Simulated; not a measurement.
## Relaxing AcRu2 (AlB2-type structure)

Method: PBEsol, scalar-relativistic; no spin polarisation; PAW, 600 eV, 8×8×8 k-mesh, Gaussian smearing of 0.05 eV. The datasets are the program's generated set soft_2.

The cell came from substitution into a structure type; no database entry of this phase was matched, which doesn't show that none exists.

The start:

```cif
data_structure
_symmetry_space_group_name_H-M 'P 1'
_symmetry_Int_Tables_number 1
_cell_length_a 4.3183
_cell_length_b 4.3183
_cell_length_c 4.6757
_cell_angle_alpha 90.000
_cell_angle_beta 90.000
_cell_angle_gamma 120.000
_cell_volume 75.51
loop_
_atom_site_label
_atom_site_type_symbol
_atom_site_fract_x
_atom_site_fract_y
_atom_site_fract_z
_atom_site_occupancy
Ac1 Ac 0.00000 0.00000 0.00000 1
Ru1 Ru 0.33333 0.66667 0.50000 1
Ru2 Ru 0.66667 0.33333 0.50000 1
```

The first steps of the search for zero pressure:

| run | level | k-mesh | kind | V (Å³/atom) | P (GPa) | gap on the mesh (eV) |
| --- | --- | --- | --- | --- | --- | --- |
| 1 | PBEsol | 6×6×4 | fixed cell | 25.17 | -9.0 | metal |

In a fixed cell the atoms aren't relaxed, so its pressure can be far from that of the relaxed cell at the same volume.

(1) At which volume does PBEsol reach zero pressure?

Answer:

(1) About 23.3 Å³/atom, about 8 % under the start.

The steps that followed:

| run | level | k-mesh | kind | V (Å³/atom) | P (GPa) | E − E(final) (meV/atom) | gap on the mesh (eV) |
| --- | --- | --- | --- | --- | --- | --- | --- |
| 2 | PBEsol | 6×6×4 | shape and atoms relaxed, volume fixed | 25.17 | -7.2 | – | metal |
| 3 | PBEsol | 6×6×4 | shape and atoms relaxed, volume fixed | 23.97 | -2.8 | – | metal |
| 4 | PBEsol | 6×6×4 | shape and atoms relaxed, volume fixed | 23.35 | -1.0 | – | metal |
| 5 | PBEsol | 6×6×4 | shape and atoms relaxed, volume fixed | 23.06 | 0.4 | – | metal |
| 6 | PBEsol | 8×8×8 | shape and atoms relaxed, volume fixed | 23.06 | 1.0 | 0.6 | metal |
| 7 | PBEsol | 8×8×8 | shape and atoms relaxed, volume fixed | 23.21 | 0.3 | 0.0 | metal |
| 8 | PBEsol | 8×8×8 | shape and atoms relaxed, volume fixed | 23.27 | -0.1 | 0.0 | metal |

The cell is relaxed to zero pressure at this level.

The final structure (symmetry read at 0.01 Å). It takes space group P6/mmm (No. 191, hexagonal). The conventional cell has a = 4.177 Å, b = 4.177 Å, c = 4.619 Å, α = 90.00°, β = 90.00°, γ = 120.00°. Ac (site symmetry 6/mmm) is surrounded by 12 Ru at 3.34 Å. Around Ru (site symmetry -6m2) lie 3 Ru at 2.41 Å. (Neighbours are counted to 15 % beyond the shortest distance.)

| atom | site | symmetry | x | y | z |
| --- | --- | --- | --- | --- | --- |
| Ac | 1a | 6/mmm | 0.0000 | 0.0000 | 0.0000 |
| Ru | 2d | -6m2 | 0.3333 | 0.6667 | 0.5000 |

At the final geometry the gap, band path included, is zero (metallic). The equation of state gives B0 = 108 GPa. Against the elements' standard states, run alike and uncorrected, the formation energy is 0.16 eV/atom, so this structure is unstable against them at this level. The runs in the table took roughly 7 core-minutes.

**Why it comes out so.**

The calculation's cell holds 53 valence electrons, an odd number. Without magnetic order each band takes two, so one stays part-filled and the crystal must be a metal. (Only strong correlation, outside this picture, could make a Mott insulator of it.)

Scalar-relativistic only: spin–orbit splittings of the heavy atoms' levels are missing.
